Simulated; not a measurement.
Mg$_{3}$Sb$_{2}$ (A-La2O3 type, space group P-3m1)

```
CELL_PARAMETERS angstrom
      4.55082     0.00000     0.00000
     -2.27541     3.94112     0.00000
      0.00000     0.00000     7.18056
ATOMIC_POSITIONS crystal
  Sb 0.33333 0.66667 0.22416
  Sb 0.66667 0.33333 0.77584
  Mg 0.00000 0.00000 0.00000
  Mg 0.33333 0.66667 0.63261
  Mg 0.66667 0.33333 0.36739
```

In this cell atom 2 (Sb, nearest neighbour Mg at 2.822 Å; its periodic images, 4.6 Å or more away, move with it) is moved by u·(1.000, 0.000, 0.000) + v·(0.000, 0.000, 1.000); the rest is frozen.

Computed with PBEsol (plane waves to 420 eV, PAW, scalar-relativistic). k mesh 10×10×6 (Γ-centred), Fermi-Dirac smearing 0.05 eV. Stress and pressure are positive under compression. Points where atoms come too close for the PAW data are left out (x in tables, blank in figures). As the smearing reaches across the gap at some points, energies and forces of such displacements shift with the k mesh and the smearing. Mg3Sb2 was relaxed with its symmetry unable to fall. Spin-orbit coupling is left out, though Sb is heavy. The last digit holds for this mesh only.

Changes of P (GPa) from the point u = 0.000 Å, v = 0.000 Å when one coordinate moves alone (two changes are said to add if the coupling is within 5 % of the smaller one, nearly so within 20 %):

| point | change |
|---|---|
| u = 0.000 Å, v = -0.710 Å | 6.83 |
| u = 0.000 Å, v = -0.355 Å | 2.02 |
| u = -0.710 Å, v = 0.000 Å | 4.58 |
| u = -0.355 Å, v = 0.000 Å | 1.12 |
| u = 0.355 Å, v = 0.000 Å | 1.12 |
| u = 0.710 Å, v = 0.000 Å | 4.58 |
| u = 0.000 Å, v = 0.355 Å | -0.10 |
| u = 0.000 Å, v = 0.710 Å | 1.30 |

Task: What is the change at u = 0.355 Å, v = -0.710 Å, where both move, and how far is it from the sum?

Result: The sum of the single changes is 1.12 + (6.83) = 7.95; the calculation gives 7.78, so the coupling contributes -0.17 (under 20 % of the smaller single change, nearly additive).

Task: What is the change at u = 0.710 Å, v = 0.710 Å, where both move, and how far is it from the sum?

Result: The sum of the single changes is 4.58 + (1.30) = 5.88; the calculation gives 6.38, so the coupling contributes 0.50 (over 20 % of the smaller single change, not additive).

(For displaced atoms, the force is minus the slope of the energy, and its curvature is a force constant, which sets phonon frequencies.)
